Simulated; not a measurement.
A starting guess for Sn:

```xyz
8
Lattice="5.9691 3.4463 2.3860 -5.9691 3.4463 2.3860 0.0000 -6.8925 2.3860" Properties=species:S:1:pos:R:3 pbc="T T T"
Sn    -4.1653    -1.0529     2.9843
Sn     4.1653     1.0529     4.1737
Sn     2.9945    -3.0808     2.9843
Sn    -2.9945     3.0808     4.1737
Sn     1.1708     4.1337     2.9843
Sn    -1.1708    -4.1337     4.1737
Sn     0.0000     0.0000     5.1026
Sn     0.0000     0.0000     2.0554
```

Q: What pressure and largest force component does the unnamed program at the PBE level (PAW) find here?

A: -3.1 GPa and 0.13 eV/Å.

Q: Cell and atoms are relaxed under the start's symmetry. What changes?

A: The volume shrinks by 12.5 % and the energy changes by -51 meV/atom; space group R-3. Structure at the end of this first relaxation, on a coarse k-mesh:
```xyz
8
Lattice="5.7451 3.3169 2.2531 -5.7451 3.3169 2.2531 0.0000 -6.6339 2.2531" Properties=species:S:1:pos:R:3 pbc="T T T"
Sn    -3.9607    -1.0743     3.0405
Sn     3.9607     1.0743     3.7189
Sn     2.9107    -2.8930     3.0405
Sn    -2.9107     2.8930     3.7189
Sn     1.0500     3.9672     3.0405
Sn    -1.0500    -3.9672     3.7189
Sn     0.0000     0.0000     4.8543
Sn     0.0000     0.0000     1.9051
```

The start of the workflow was typed in or built on a structure type; neither database checked (COD, Materials Project) lists it. It is not the phase usual at ambient conditions (space group No. 141). Symmetry was held in the PBE relaxation; whether a distortion lowers the energy is not shown. Spin–orbit coupling is left out wherever it is not named.

Potentials: the earlier of the program's two PAW sets.
